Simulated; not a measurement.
Formation energies at 0 K from the unnamed program at the PBE level (PAW), against the elements in the same set-up, with no fitted corrections:

```tsv
phase	ΔH_f (eV/atom)
HfAu2, MoSi2 or CaC2 type	-0.570
HfAu, P4/nmm (Hf on 2c, Au on 2c)	-0.546
Hf2Au, MoSi2 or CaC2 type	-0.439
```

Problem. Is Hf2Au, MoSi2 or CaC2 type stable against these phases and the elements?

Solution. The lowest competing mixture is 0.67 HfAu + 0.33 Hf (fractions of atoms) at -0.364 eV/atom, so it lies 75 meV/atom below it and is stable within this set. The full set behind this holds at least three quarters of the ordered compounds of these elements in the selection from the Crystallography Open Database that was checked; others could change the result.

Standing as an ambient phase not checked: Hf2Au, MoSi2 or CaC2 type; HfAu2, MoSi2 or CaC2 type; HfAu, P4/nmm (Hf on 2c, Au on 2c). All cells were relaxed under the symmetry of their starts (and spin orders); stability against distortions was not tested throughout. Rows with no word on spin ran without spin polarisation. Spin–orbit coupling is left out wherever it is not named.

Potentials: the later of the program's two PAW sets.

Formation energies count from the lowest solids of the elements computed at the same level, not from gases.
